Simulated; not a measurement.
**Phonon spectrum of Ta₃Ru at 1.02 times its equilibrium volume**

All numbers below come from DFT PBEsol, scalar-relativistic, plane waves, PAW. Cutoff 420 eV, 12×12×12 k-points (Γ-centred), Fermi-Dirac smearing of 0.15 eV. No spin polarisation. Phonons by linear response, acoustic sum rule imposed.

The cell, relaxed in shape and atoms at 1.02 times its equilibrium volume:
```xyz
4
Lattice="0.0000 3.2190 3.2190 3.2190 0.0000 3.2190 3.2190 3.2190 0.0000" Properties=species:S:1:pos:R:3 pbc="T T T"
Ta    1.6095    1.6095    1.6095
Ta    4.8286    4.8286    4.8286
Ta    3.2190    3.2190    3.2190
Ru    0.0000    0.0000    0.0000
```

In a metal, frequencies and elastic constants depend on the k mesh and the smearing, soft modes and shear constants most. Spin–orbit coupling is left out, which can shift energies with elements as heavy as these. The q mesh is coarse, so values between its points are rough.

Force constants from linear response on a 2×2×2 q mesh.

Problem. Is the structure dynamically stable on the q mesh?

Solution. Yes, on this mesh: no mode is imaginary.

Problem. Give the frequencies (cm⁻¹) at the points of high symmetry.

Solution.
```
point q frequencies
    X  0.500 0.000 0.500  102 102 115 115 118 148 148 153 178 190 194 194
    U  0.625 0.250 0.625  108 112 114 115 129 148 151 151 177 186 191 194
    K  0.375 0.375 0.750  108 112 114 115 129 148 151 151 177 186 191 194
    L  0.500 0.500 0.500  103 103 116 116 136 148 164 175 180 180 185 185
    W  0.500 0.250 0.750  111 113 116 116 128 147 147 152 179 185 192 192
```

Whether Ta3Ru exists in this form wasn't checked.

A run of the PBEsol phonon calculation behind this needed 7.9 min (wall time) on 2 threads of Arm Neoverse V2, with a peak memory of 2.6 GiB. Command: `dft run input.yaml --threads 2 --pin off --max-ram 6144MiB --backend cpu --events-out ev --progress --plain --runs-dir out`. The host was shared with other jobs. The program was a development build.
